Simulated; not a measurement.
In the unnamed program at the PBE level (PAW), InAs in the rock salt structure (Fm-3m) relaxes to a = 5.750 Å. In has 6 nearest neighbours from 2.88 Å (octahedral); As has 6 nearest neighbours from 2.88 Å (octahedral). Against the elements it lies at -0.041 eV/atom, with no fitted shifts.

Electronic character: metallic (no gap).

The bulk modulus is 60.6 GPa.

The cell is a constructed one: a structure type filled with these elements; the Crystallography Open Database copy checked does not list it. It is not the phase usual at ambient conditions (space group No. 216). Symmetry was held in the PBE relaxation; whether a distortion lowers the energy is not shown. The references are the lowest solids computed at this level, not always the standard phases. Scalar-relativistic: spin–orbit coupling is off unless named, which matters more the heavier the elements.

Potentials: the later of the program's two PAW sets.
